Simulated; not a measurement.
A starting guess for Si$_{2}$Ru:

```xyz
6
Lattice="0.0000 3.9584 4.0941 2.2983 0.0000 4.0941 2.2983 3.9584 0.0000" Properties=species:S:1:pos:R:3 pbc="T T T"
Si     2.2983     5.2528     4.0941
Si     2.2983     2.6640     4.0941
Si     3.4474     4.6432     6.1411
Si     3.4474     7.2320     6.1411
Ru     0.0000     0.0000     0.0000
Ru     1.1491     1.9792     2.0470
```

Question: What pressure and largest force component does the unnamed program at the PBE level (PAW) find here?

Answer: 16.0 GPa and 0.01 eV/Å.

Question: Cell and atoms are relaxed under the start's symmetry. What changes?

Answer: The volume grows by 6.7 % and the energy changes by -133 meV/atom; space group Fddd. Structure at the end of this first relaxation, on a coarse k-mesh:
```xyz
6
Lattice="0.0000 3.8562 4.6924 2.1956 0.0000 4.6924 2.1956 3.8562 0.0000" Properties=species:S:1:pos:R:3 pbc="T T T"
Si     2.1956     5.1459     4.6924
Si     2.1956     2.5664     4.6924
Si     3.2935     4.4945     7.0386
Si     3.2935     7.0740     7.0386
Ru     0.0000     0.0000     0.0000
Ru     1.0978     1.9281     2.3462
```

The cell is a constructed one: a structure type filled with these elements; neither database checked (COD, Materials Project) lists it. Whether it is the stable phase at ambient conditions was not checked. The PBE relaxation kept the symmetry of its start; its stability against distortions is not shown here. The run is not spin-polarised.

Potentials: the earlier of the program's two PAW sets.
